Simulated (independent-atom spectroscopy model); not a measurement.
**X-ray fluorescence of Sm₂AlAg₃**

Material: Sm₂AlAg₃, density 8.015 g/cm³ (from a DFT-relaxed cell). Simulated primary fluorescence of a thick homogeneous sample (Sherman equation, xraylib cascade cross sections); no secondary enhancement or detector response. Only a fixed set of main lines is modelled (Kα, Kβ; from Sc Lℓ, Lη, Lα, Lβ1-4,6,15, Lγ1-3; from Gd Mα and Mβ, which are rough), and Siegbahn partners within 80 eV are merged at their weighted mean. Lines under 1 keV or 0.3 % are left out.

Conditions: 40 keV photons, incidence 60°, take-off 40° from the surface.

| energy (keV) | assignment | relative intensity | depth (μm) |
| --- | --- | --- | --- |
| 21.990 | Ag Kα2 | 52.2 | 27 |
| 22.163 | Ag Kα1 | 100.0 | 27 |
| 24.932 | Ag Kβ1,3 | 33.7 | 33 |
| 25.456 | Ag Kβ2 | 6.0 | 35 |

The depth is the 1/e sampling depth of each line in this geometry.

No peak is listed for Sm, Al: its lines are not excited, lie outside the range or fall under the cut.
